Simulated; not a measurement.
Consider the following.

CaGaN:
```
CaGaN
1.0
    3.59031     0.00000     0.00000
    0.00000     3.59031     0.00000
    0.00000     0.00000     7.56350
Ca Ga N
2 2 2
Direct
  0.50000   0.00000   0.64850
  0.00000   0.50000   0.35150
  0.00000   0.50000   0.91673
  0.50000   0.00000   0.08327
  0.00000   0.50000   0.67050
  0.50000   0.00000   0.32950
```

This is the PBE-relaxed structure.

Problem. All from plane-wave PAW PBE, unless another level is named. Predict the bulk modulus (Birch–Murnaghan fit).

Solution. 731 kbar.

Problem. What about the highest zone-centre frequency?

Solution. 689 cm⁻¹.

Space group P4/nmm. The first step of the workflow began from a Materials Project structure, measured or hypothetical; the Crystallography Open Database files this formula in space group No. 129, but the cells were not matched. Its standing as an ambient phase is unchecked. The cell was relaxed with PBE under the symmetry of its start; of distortions, only those at the zone centre were tested. As this level gives no gap, phonon frequencies hold no LO–TO term and depend on the k-mesh and smearing (Fermi–Dirac, 0.1 eV here).

Potentials: the later of the program's two PAW sets.
